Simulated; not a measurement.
A run. Input:

Input:
```yaml
crystal:
  lattice:
    - [1.9622187465, -3.5051230651, 0.0]
    - [1.9622187465, 3.5051230651, 0.0]
    - [0.0, 0.0, 17.1421581391]
  atoms:
    - { symbol: Cu, position: [0.3474810302, 0.6525189698, 0.1112770282] }
    - { symbol: Cu, position: [0.6525189698, 0.3474810302, 0.8887229718] }
    - { symbol: Cu, position: [0.6525189698, 0.3474810302, 0.6112770282] }
    - { symbol: Cu, position: [0.3474810302, 0.6525189698, 0.3887229718] }
    - { symbol: Cu, position: [0.4201463978, 0.5798536022, 0.75] }
    - { symbol: Cu, position: [0.5798536022, 0.4201463978, 0.25] }
    - { symbol: Se, position: [0.7461765976, 0.2538234024, 0.75] }
    - { symbol: Se, position: [0.2538234024, 0.7461765976, 0.25] }
    - { symbol: Se, position: [0.9854578111, 0.0145421889, 0.5699367888] }
    - { symbol: Se, position: [0.0145421889, 0.9854578111, 0.4300632112] }
    - { symbol: Se, position: [0.0145421889, 0.9854578111, 0.0699367888] }
    - { symbol: Se, position: [0.9854578111, 0.0145421889, 0.9300632112] }
kpoints:
  mp_grid: { grid: [12, 12, 3] }
hamiltonian:
  xc: r2scan
  pseudopotentials: { kind: paw }
scf:
  occupations: { method: gaussian, width: 0.05 }
relax:
  f_tol: 0.01
  max_steps: 60
  cell: { stress_tol: 0.015 }
output: { eigenvalues: true }
```

Output (shortened):

```
Pseudopotential: Cu, paw, valence charge 19
Pseudopotential: Se, paw, valence charge 16
Functional definition: r2SCAN
Crystal: 12 atoms, lattice volume = 235.801 Å³
Basis set: ecut = 500 eV, 5997 PW (Γ), exchange–correlation on 120×120×512 points (64 copies of the dense FFT grid, shifted against one another)
Bands: 126, of which v1, the nominal top of the filled ones, is band 105 counted from 1 (104 counted from 0)
Symmetry: 8 space group operations
Space group: Cmcm (ITA 63), of the structure as read, at distance tolerance 6.2e-5 Å
k-points: 86 of 432
SCF 1 converged in 10 iterations: F = -72658.399628 eV  dr2 = 2.42e-8
relax step   1: F+E_penalty+E_count = -72658.39962810 eV  Δ(F+E_penalty+E_count) = +0.000e0 eV  max|allowed force component| = 2.199e-2 eV/Å  Δτ_max = 0.0000 Å  P = +0.005 GPa  Ω = 235.801 Å³  (10 SCF iters, dr2 threshold 1.00e-7 eV, accepted)
Crystal: 12 atoms, lattice volume = 235.890 Å³
Basis set: ecut = 500 eV, 6013 PW (Γ), exchange–correlation on 120×120×512 points (64 copies of the dense FFT grid, shifted against one another)
SCF 2 converged in 7 iterations: F = -72658.400302 eV  dr2 = 1.59e-8
relax step   2: F+E_penalty+E_count = -72658.40030241 eV  Δ(F+E_penalty+E_count) = -6.743e-4 eV  max|allowed force component| = 2.237e-2 eV/Å  Δτ_max = 0.0057 Å  P = -0.008 GPa  Ω = 235.890 Å³  energy of the carried Pulay correction = -2.432e-5 eV  (7 SCF …
Crystal: 12 atoms, lattice volume = 235.885 Å³
Basis set: ecut = 500 eV, 6005 PW (Γ), exchange–correlation on 120×120×512 points (64 copies of the dense FFT grid, shifted against one another)
the search or the solves at the SCF's close seem to have found levels that the self-consistency loop had missed (the run counts 1) …
SCF 3 converged in 8 iterations: F = -72658.400832 eV  dr2 = 1.43e-8
relax step   3: F+E_penalty+E_count = -72658.40083242 eV  Δ(F+E_penalty+E_count) = -5.300e-4 eV  max|allowed force component| = 5.910e-3 eV/Å  Δτ_max = 0.0203 Å  P = +0.020 GPa  Ω = 235.885 Å³  energy of the carried Pulay correction = -2.314e-5 eV  (8 SCF …
Crystal: 12 atoms, lattice volume = 236.238 Å³
Basis set: ecut = 500 eV, 6017 PW (Γ), exchange–correlation on 120×120×512 points (64 copies of the dense FFT grid, shifted against one another)
the search or the solves at the SCF's close seem to have found levels that the self-consistency loop had missed (the run counts 1) …
SCF 4 converged in 8 iterations: F = -72658.400531 eV  dr2 = 2.52e-9
relax step   4: F+E_penalty+E_count = -72658.40053127 eV  Δ(F+E_penalty+E_count) = +3.011e-4 eV  max|allowed force component| = 1.012e-2 eV/Å  Δτ_max = 0.0152 Å  P = -0.035 GPa  Ω = 236.238 Å³  energy of the carried Pulay correction = -1.200e-4 eV  (8 SCF …
Crystal: 12 atoms, lattice volume = 236.007 Å³
the search or the solves at the SCF's close seem to have found levels that the self-consistency loop had missed (the run counts 1) …
SCF 5 converged in 11 iterations: F = -72658.400968 eV  dr2 = 1.29e-12
relax step   5: F+E_penalty+E_count = -72658.40096811 eV  Δ(F+E_penalty+E_count) = -1.357e-4 eV  max|allowed force component| = 6.703e-4 eV/Å  Δτ_max = 0.0064 Å  P = +0.001 GPa  Ω = 236.007 Å³  energy of the carried Pulay correction = -5.661e-5 eV  (11 SCF iters, accepted)
Crystal: 12 atoms, lattice volume = 236.007 Å³
SCF 6 converged in 6 iterations: F = -72658.401038 eV  dr2 = 4.35e-12
relax step   6: F+E_penalty+E_count = -72658.40103836 eV  Δ(F+E_penalty+E_count) = -7.025e-5 eV  max|allowed force component| = 6.699e-4 eV/Å  Δτ_max = 0.0000 Å  P = +0.002 GPa  Ω = 236.007 Å³  stress off target by 4.69e-3 GPa  SCF on the basis re-selected at …
SCF converged after 6 iterations
Stability not checked: this state was not tested for a lower state beside it, because too few of the mixer's solves of this state at the end of the SCF gave a …
Free energy (F): -72658.401038 eV
Harris-Foulkes:  -72658.401038 eV  (|F-HF|=2.91e-11)
Internal energy: -72658.396635 eV  (E = F + TS)
E sigma→0 (E₀):  -72658.398837 eV
Entropy (-TS):   -0.004403 eV (-0.367 meV/atom)
Fermi energy:    9.600792 eV
--- Per-component energies (eV) ---
  E_band       = -5310.894079
  E_kinetic    = 2507.370618
  E_local      = -45832.998030  (includes V_loc(G=0)·N_el)
  E_nonlocal   = -1153.127876
  E_hartree    = 21114.725410
  E_xc         = -1084.172692
  E_vxc        = -1369.610096  (∫ρ·V_xc dr)
  E_paw        = -21657.150987  (= ΣΔE_a)
  E_vpaw       = -1775.398363  (= ΣTr[D̂ρ^β])
  E_aug_tail   = -0.000370  (compensation charges beyond the density's cutoff)
  E_vtau       = 83.419269  (kinetic-family band-sum trace: ∫τ·v_τ [+ j·A + Jᵃ·Aᵃ] dr)
  E_ewald      = -26540.647438
  E_core_change = -12.395269  (= ΣΔE_core)
  E_smearing   = -0.004403  (= −TS)
  E_closure    = 0.000000  (closes the sum)
  Σ components = -72658.401038   (vs F -72658.401038, Δ=0.00e0)
--- Forces (eV/Å), atoms counted from 1 ---
  atom   1  Cu     0.00000000     0.00030263    -0.00001181
  atom   2  Cu     0.00000000    -0.00030263     0.00001181
  atom   3  Cu     0.00000000    -0.00030263    -0.00001181
  atom   4  Cu     0.00000000     0.00030263     0.00001181
  atom   5  Cu     0.00000000     0.00060401     0.00000000
  atom   6  Cu     0.00000000    -0.00060401     0.00000000
  atom   7  Se     0.00000000     0.00021730     0.00000000
  atom   8  Se     0.00000000    -0.00021730     0.00000000
  atom   9  Se     0.00000000    -0.00066993    -0.00006290
  atom  10  Se     0.00000000     0.00066993     0.00006290
  atom  11  Se     0.00000000     0.00066993    -0.00006290
  atom  12  Se     0.00000000    -0.00066993     0.00006290
  max |Σ_I F_I| component: 3.99e-17 eV/Å
--- Stress (GPa, compression-positive) ---
        0.001794       0.000000       0.000000
        0.000000      -0.001886       0.000000
        0.000000       0.000000       0.004692
  P = ⅓ Tr σ = 0.0015 GPa (0.015 kbar)
--- Band table (eV; the first three rows and the last of 86) ---
  k-point 0: bands = ["-106.3074", "-106.3074", "-106.2424", "-106.2424", "-106.2424", "-106.2424", "-62.2356", "-62.2356", "-62.1875", "-62.1875", "-62.1125", "-62.1125", "-62.1124", "-62.1124", "-62.0926", "-62.0926", "-62.0926", "-62.0926", "-62.0523", …
  k-point 1: bands = ["-106.3074", "-106.3074", "-106.2424", "-106.2424", "-106.2424", "-106.2424", "-62.2356", "-62.2356", "-62.1875", "-62.1875", "-62.1125", "-62.1125", "-62.1124", "-62.1124", "-62.0926", "-62.0926", "-62.0926", "-62.0926", "-62.0523", …
  k-point 2: bands = ["-106.3074", "-106.3074", "-106.2424", "-106.2424", "-106.2424", "-106.2424", "-62.2356", "-62.2356", "-62.1875", "-62.1875", "-62.1125", "-62.1125", "-62.1124", "-62.1124", "-62.0926", "-62.0926", "-62.0926", "-62.0926", "-62.0523", …
  k-point 85: bands = ["-106.3074", "-106.3074", "-106.2424", "-106.2424", "-106.2424", "-106.2424", "-62.2358", "-62.2358", "-62.1875", "-62.1875", "-62.1127", "-62.1127", "-62.1126", "-62.1126", "-62.0926", "-62.0926", "-62.0926", "-62.0926", "-62.0522", …
--- Relaxed structure (5 steps of the walk, 4 accepted, 1 SCFs on fresh bases) ---
  F+E_penalty+E_count = -72658.40103836 eV   max|allowed force component| = 6.699e-4 eV/Å   (the final SCF, on the basis selected at the relaxed cell)
  cell:  # Å, volume = 236.0071 Å³
    - [1.9703785399867737, -3.4892830509855255, 0.0]
    - [1.9703785399867737, 3.4892830509855255, 0.0]
    - [0.0, 0.0, 17.163630884379504]
  atoms:
    - { symbol: Cu, position: [0.3475741765578335, 0.6524258234421664, 0.11090890139518249] }
    - { symbol: Cu, position: [0.6524258234421664, 0.3475741765578335, 0.8890910986048177] }
    - { symbol: Cu, position: [0.6524258234421664, 0.3475741765578335, 0.6109089013951823] }
    - { symbol: Cu, position: [0.3475741765578335, 0.6524258234421664, 0.3890910986048175] }
    - { symbol: Cu, position: [0.4157386457088543, 0.5842613542911456, 0.7499999999999999] }
    - { symbol: Cu, position: [0.5842613542911456, 0.4157386457088543, 0.24999999999999997] }
    - { symbol: Se, position: [0.7435557757429143, 0.2564442242570856, 0.7499999999999999] }
    - { symbol: Se, position: [0.2564442242570856, 0.7435557757429143, 0.24999999999999997] }
    - { symbol: Se, position: [0.9861067848232279, 0.013893215176772056, 0.5698756761374617] }
    - { symbol: Se, position: [0.013893215176772056, 0.9861067848232279, 0.43012432386253846] }
    - { symbol: Se, position: [0.013893215176772056, 0.9861067848232279, 0.06987567613746154] }
    - { symbol: Se, position: [0.9861067848232279, 0.013893215176772056, 0.9301243238625383] }
```

Cost: very roughly 30 core-minutes on shared cores.

The workflow started from a Materials Project entry (that database holds measured and hypothetical structures alike); the Crystallography Open Database copy checked does not list it. COD files the formula under space group No. 194, so this cell is another polymorph or a model. Whether it is the stable phase at ambient conditions was not checked. The cell was relaxed with r²SCAN under the symmetry of its start; its stability against distortions is not shown here. The run is not spin-polarised. Scalar-relativistic: spin–orbit coupling is off unless named, which matters more the heavier the elements.

Potentials: the later of the program's two PAW sets.

The program is a plane-wave DFT code.
